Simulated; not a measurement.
CdS, in the lowest of the structures calculated here: P6₃mc (No. 186), hP4, wurtzite type; a = 4.1240 Å, b = 4.1240 Å, c = 6.7102 Å, α = 90.00°, β = 90.00°, γ = 120.00°; Cd 2b (0.667, 0.333, 0.001); S 2b (0.333, 0.667, 0.124). Method: PBEsol (plane waves to 420 eV, PAW, scalar-relativistic). Element references, the lowest calculated here: S (Fddd), Cd (P6₃/mmc).

Total energies (eV/atom, σ → 0; comparable only within this code, potentials and settings):

```csv
phase,E (eV/atom)
CdS (P6₃mc),-4535.113
S (Fddd),-884.892
Cd (P6₃/mmc),-8184.063
```

**Question.** What is the formation energy of this P6₃mc form of CdS from the elements?

**Answer.** E_f = -4535.113 − [1 × (-8184.063) + 1 × (-884.892)] / 2 = -0.64 eV/atom (-1.3 eV per formula unit).

Static energies, no anion corrections, no zero-point energy. Values are rounded to 0.01 eV/atom. The compounds carry no spin polarisation.
